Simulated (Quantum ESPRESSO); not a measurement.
## Kohn-Sham bands of BaSi$_{2}$ (P-3m1)

```
BaSi2
1.0
    4.06203     0.00000     0.00000
   -2.03101     3.51782     0.00000
    0.00000     0.00000     5.40911
Ba Si
1 2
Cartesian
  0.00000   0.00000   0.00000
 -2.03101   1.17261  -2.35707
  2.03101  -1.17261   2.35707
```

Cell from Materials Project (mp-7655), symmetrised, no further relaxation. Not found in the COD (Crystallography Open Database) copy used, which has the formula in other groups; not checked further. Level: PBE, no spin polarisation, no spin-orbit coupling; pw.x of Quantum ESPRESSO at 46 Ry with PseudoDojo potentials, 12×12×6 k-points, Wannier90. Density: 12×12×6 mesh, cold smearing 0.01 Ry. Spin-orbit coupling is left out although heavy elements are present.

Problem. List the Kohn-Sham levels between −8 and 3.0 eV relative to the Fermi level at the high-symmetry points, as a band run of pw.x on that density gives them (levels within 2 meV counted together).

Solution. 
| point | k (reciprocal lattice) | levels (eV) |
|---|---|---|
| Γ | 0.000 0.000 0.000 | -3.07, -1.78 (×2), -1.19, 0.23, 1.97 (×2) |
| M | 0.500 0.000 0.000 | -7.50, -3.17, -2.79, -0.74, -0.20, 1.15, 2.10 |
| K | 0.333 0.333 0.000 | -7.83 (×2), -4.79, -2.16 (×2), 1.98 (×2) |
| A | 0.000 0.000 0.500 | -4.72, -1.59 (×2), 0.27, 0.93 (×2), 1.14, 1.86, 2.29 (×2) |
| L | 0.500 0.000 0.500 | -7.01, -3.13, -2.11, -1.82, 0.48, 2.13, 2.27 |
| H | 0.333 0.333 0.500 | -4.08, -1.45 (×2), 1.76, 2.97 (×2) |
